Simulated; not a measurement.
Method: DFT PBE, scalar-relativistic, plane waves, PAW. Settings: cutoff 420 eV, Γ-centred meshes spaced at most about 0.3 Å⁻¹, and about 0.25 Å⁻¹ or finer for metals (2π included), Gaussian smearing. No spin polarisation.

Temperature and zero-point effects are left out.

Two relaxed structures of Ni3P2:

A.

```xyz
5
Lattice="3.6813 0.0000 0.0000 -1.8407 3.1881 0.0000 0.0000 0.0000 5.1780" Properties=species:S:1:pos:R:3 pbc="T T T"
Ni    0.0000    0.0000    3.7752
Ni    0.0000    0.0000    1.4027
Ni    1.8407    1.0627    0.0000
P     1.8407    1.0627    2.5890
P     0.0000    2.1254    0.0000
```

B.

```xyz
5
Lattice="3.7101 0.0000 0.0000 -1.8550 3.2130 0.0000 0.0000 0.0000 5.1981" Properties=species:S:1:pos:R:3 pbc="T T T"
Ni    0.0000    0.0000    0.0000
Ni    0.0000    2.1420    3.4684
Ni    1.8550    1.0710    1.7296
P     0.0000    2.1420    1.2139
P     1.8550    1.0710    3.9841
```

Problem. Which is lower in energy, and by how much?

Solution. B is lower, by 67 meV/atom. A has space group P-6m2 (No. 187), 12.2 Å³/atom and no gap on its mesh; B has the anti-La2O3 (A sesquioxide) type, space group P-3m1 (No. 164), 12.4 Å³/atom and no gap. Counting P atoms around Ni (those within 1.25 times the shortest such distance or 1.15 times the sum of covalent radii, 1.27 where that leaves under three; a plus sign parts nearer from farther groups; a slash parts the counts of unlike sites), A has Ni 3+2/6 and B has Ni 4/6. In A, Ni on a site of symmetry 3m is surrounded by 1 Ni at 2.37 Å, 6 P at 2.43–2.55 Å, 3 Ni at 2.55 Å and 1 Ni at 2.81 Å; around Ni on a site of symmetry -6m2 lie 3 P at 2.13 Å, 6 Ni at 2.55 Å and 2 P at 2.59 Å; P on its first site has 6 Ni at 2.43 Å and 2 Ni at 2.59 Å; 1 more site not described. In B, Ni on a site of symmetry -3m is surrounded by 6 P at 2.46 Å and 6 Ni at 2.75 Å; Ni on a site of symmetry 3m has 4 P at 2.20–2.25 Å and 6 Ni at 2.75–2.76 Å; P has 4 Ni at 2.20–2.25 Å and 3 Ni at 2.46 Å. Both come from invented guesses.

A magnetic state wasn't ruled out in cells without spin, among them P-3m1. Cells relaxed within their symmetry can be saddle points.
